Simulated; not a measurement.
A 4-atom cell of MgCdS2 (P4/mmm) from a materials database, relaxed with r2SCAN. The symmetry is P4/mmm (No. 123, tetragonal); a = 3.783 Å, c = 5.353 Å in the conventional setting, 19.15 Å³ an atom. Around Mg lie 6 S at 2.67–2.68 Å; around Cd lie 6 S at 2.67–2.68 Å; around S lie 4 Mg at 2.67 Å and 2 Cd at 2.68 Å; around S lie 4 Cd at 2.67 Å and 2 Mg at 2.68 Å.

The axes x, y and z are those of this cell:
```
CELL_PARAMETERS angstrom
3.78299 0.00000 0.00000
0.00000 3.78299 0.00000
0.00000 0.00000 5.35250
ATOMIC_POSITIONS crystal
Mg 0.50000 0.50000 0.50000
Cd 0.00000 0.00000 0.00000
S 0.00000 0.00000 0.50000
S 0.50000 0.50000 0.00000
```

Unstrained: The r2SCAN gap is indirect, 0.731 eV (R to M), below the direct gap of 2.028 eV at Γ. The HSE06 gap is indirect, 1.227 eV (R to M), below the direct gap of 2.490 eV at Γ. Meshes: r2SCAN 8×8×6, HSE06 6×6×4. Strains are changes of length per length, and xy shears are angles. After each strain the atoms were relaxed again with r2SCAN within the symmetry that the strain leaves, so tilts or polar shifts that break it weren't tested; points keep the names that they have in the unstrained zone. No spin polarisation and no zero-point or thermal motion.

(1) Estimate what uniaxial +1.92 % along y, other directions held does to the gap.

(2) Estimate what xy shear, engineering strain (angle) +4.57 % does to the gap.

Answers

(1) r2SCAN: the gap goes from 0.731 to 0.716 eV (-0.015 eV). HSE06: the gap goes from 1.227 to 1.204 eV (-0.023 eV). The r2SCAN energy rises by 3.1 meV an atom.

(2) r2SCAN: the gap goes from 0.731 to 0.643 eV (-0.088 eV). HSE06: the gap goes from 1.227 to 1.136 eV (-0.091 eV). The r2SCAN energy rises by 5.6 meV an atom.

Spin-orbit coupling is left out.

The meshes of the hybrids are coarse, so their gaps aren't converged to the digits shown.

Wall time of the runs with 4 atoms in the input: r2SCAN single point (3 runs), 5.3 to 17 s each; HSE06 single point (3 runs), 58 s to 2.2 min each. They ran on 4 threads of Arm Neoverse N1 or Arm Neoverse V1. Launch command of the longest: `dft run input.yaml --threads 4 --pin off --max-ram 3686MiB --backend cpu --events-out ev --progress --plain --runs-dir out`. The times give a sense of scale, and aren't a controlled comparison. The hosts were shared with other jobs. The program was a development build.
